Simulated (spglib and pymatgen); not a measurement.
```cif
data_C2Na2Pd
_chemical_formula_sum 'Na2 Pd1 C2'
_space_group_name_H-M_alt 'P-3m1'
_space_group_IT_number 164
_space_group_name_Hall '-P 3 2"'
_cell_length_a 4.51210
_cell_length_b 4.51210
_cell_length_c 5.28300
_cell_angle_alpha 90.000
_cell_angle_beta 90.000
_cell_angle_gamma 120.000
loop_
_atom_site_label
_atom_site_type_symbol
_atom_site_symmetry_multiplicity
_atom_site_Wyckoff_symbol
_atom_site_fract_x
_atom_site_fract_y
_atom_site_fract_z
_atom_site_occupancy
Na1 Na 2 d 0.66667 0.33333 0.27990 1
Pd1 Pd 1 a 0.00000 0.00000 0.00000 1
C1 C 2 c 0.00000 0.00000 0.37992 1
```

Q: List the strongest reflections for Cu Kα radiation (λ = 1.54184 Å).

A: Simulated powder pattern, Cu Kα, λ = 1.54184 Å (kinematic, ideal powder, no thermal factors, no anomalous dispersion; the 30 strongest lines at most, above 1 %, up to 2θ = 90°):

| 2θ (°) | d (Å) | I/Imax (%) | hkl |
|---|---|---|---|
| 16.78 | 5.283 | 35 | (0001) |
| 22.76 | 3.908 | 93 | (1 0 -1 0) |
| 28.41 | 3.142 | 100 | (1 0 -1 1)+(0 1 -1 1) |
| 33.94 | 2.642 | 3.9 | (0002) |
| 39.96 | 2.256 | 55 | (1 1 -2 0) |
| 41.25 | 2.188 | 57 | (0 1 -1 2)+(1 0 -1 2) |
| 43.62 | 2.075 | 20 | (1 1 -2 1) |
| 46.48 | 1.954 | 12 | (2 0 -2 0) |
| 49.76 | 1.832 | 21 | (0 2 -2 1)+(2 0 -2 1) |
| 51.92 | 1.761 | 5.6 | (0003) |
| 53.41 | 1.716 | 6.2 | (1 1 -2 2) |
| 57.39 | 1.605 | 14 | (0 1 -1 3)+(1 0 -1 3) |
| 58.78 | 1.571 | 19 | (2 0 -2 2)+(0 2 -2 2) |
| 62.93 | 1.477 | 8.9 | (2 1 -3 0) |
| 65.64 | 1.422 | 18 | (2 1 -3 1)+(1 2 -3 1) |
| 67.47 | 1.388 | 14 | (1 1 -2 3) |
| 71.42 | 1.321 | 1.5 | (0004) |
| 72.22 | 1.308 | 7.0 | (2 0 -2 3)+(0 2 -2 3) |
| 72.58 | 1.303 | 7.9 | (3 0 -3 0) |
| 73.46 | 1.289 | 18 | (1 2 -3 2)+(2 1 -3 2) |
| 75.12 | 1.265 | 4.0 | (3 0 -3 1)+(0 3 -3 1) |
| 76.07 | 1.251 | 3.2 | (1 0 -1 4)+(0 1 -1 4) |
| 82.59 | 1.168 | 1.9 | (3 0 -3 2)+(0 3 -3 2) |
| 85.12 | 1.140 | 5.7 | (1 1 -2 4) |
| 85.88 | 1.132 | 9.0 | (1 2 -3 3)+(2 1 -3 3) |
| 86.22 | 1.128 | 4.9 | (2 2 -4 0) |
| 88.67 | 1.103 | 2.7 | (2 2 -4 1) |
| 89.59 | 1.094 | 2.2 | (0 2 -2 4)+(2 0 -2 4) |

Coordinates from mp-4823 of the Materials Project (computed, not measured). (spglib and pymatgen; tolerance 0.01 Å.)
